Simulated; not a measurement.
**From formation energies to a reaction energy: Hg2H2Pd**

Method: DFT PBE, scalar-relativistic, plane waves, PAW. All cells share a 420 eV cutoff and Γ-centred k meshes spaced at most about 0.3 Å⁻¹ (about 0.25 or finer for metals, 2π included). No spin polarisation.

Formation energies are uncorrected and refer to the elements' standard structures at the same level (H₂ as a molecule). The references include crystalline Hg.

All energies are static (0 K, no zero-point motion). No dispersion correction is applied, so the spacing and binding between layers, chains or molecules are poorly described (Hg2H2Pd P-3m1). Spin–orbit coupling, which can matter for Hg, is left out. With hydrogen, zero-point motion can shift formation energies by some tens of meV/atom.

A trial structure of Hg2H2Pd (reached from: Ho2SeO2 type (P-3m1); relaxed: space group P-3m1 (No. 164), a = 3.213 Å, c = 9.057 Å) has a formation energy of 0.299 eV/atom. At its composition the lowest mixture among the elements and 5 reference phases computed alike (others may be missing) consists of these:

| phase | source | ΔE_f (eV/atom) |
| --- | --- | --- |
| Hg (solid) | element | -0.019 |
| H2 (gas) | element | 0.000 |
| HgPd (P4/mmm) | COD | -0.182 |

The lowest database cell of Hg (-0.019) lies slightly below the reference, hence the non-zero entry.

Task: Write the balanced decomposition and find its energy per atom, per formula unit and per mole of formula units.

Result: Balancing Hg, H and Pd gives Hg2H2Pd → Hg + H2 + HgPd. The left side holds 5 atoms, and the products take 1/5 (Hg), 2/5 (H2) and 2/5 (HgPd) of them. The mixture therefore lies at 1/5 × (-0.019) + 2/5 × (0.000) + 2/5 × (-0.182) = -0.077 eV/atom. The reaction energy is -0.077 − (0.299) = -0.376 eV/atom. Times 5 atoms that is -1.880 eV per Hg2H2Pd, and times 96.485 it is -181 kJ per mole of Hg2H2Pd. Decomposition is downhill, so the trial structure is unstable against this mixture. Entropy of the gas would favour the products further at finite temperature.
